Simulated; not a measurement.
GaAs:
Space group P6₃mc (No. 186); a = 3.994 Å, b = 3.994 Å, c = 13.104 Å, α = 90.00°, β = 90.00°, γ = 120.00°

```
atom  site  symmetry       x       y       z
----  ----  --------  ------  ------  ------
Ga      2b       3m.  0.3333  0.6667  0.4999
As      2b       3m.  0.6667  0.3333  0.1878
Ga      2a       3m.  0.0000  0.0000  0.2504
As      2a       3m.  0.0000  0.0000  0.4370
```

Relaxed at zero pressure with DFT-PBEsol with PAW potentials.

Task: The volume is raised by 6 % and shape and atoms relax at that volume. What pressure results, and how do the axes share the change?

Result: -3.5 GPa; a 2.0 %, b 2.0 %, c 1.9 %; the energy rises by 16 meV/atom.

Task: The gap sampled on the k-mesh is 0.43 eV before. And after?

Result: 0.02 eV.

Task: Give the new structure.

Result: 
Space group P6₃mc (No. 186); a = b = 4.074 Å, c = 13.355 Å, α = β = 90.00°, γ = 120.00°

```
atom  site  symmetry       x       y       z
----  ----  --------  ------  ------  ------
Ga      2b       3m.  0.3333  0.6667  0.4998
As      2b       3m.  0.6667  0.3333  0.1879
Ga      2a       3m.  0.0000  0.0000  0.2503
As      2a       3m.  0.0000  0.0000  0.4370
```

The phase is kept; no other phase was compared at this pressure.

Space group P6_3mc. The start of the workflow was typed in or built on a structure type; the Crystallography Open Database copy checked does not list it. It is not the phase usual at ambient conditions (space group No. 216). Symmetry was held in the PBEsol relaxation; of distortions, only those at the zone centre were tested. Scalar-relativistic: spin–orbit coupling is off unless named, which matters more the heavier the elements.

Potentials: the later of the program's two PAW sets.
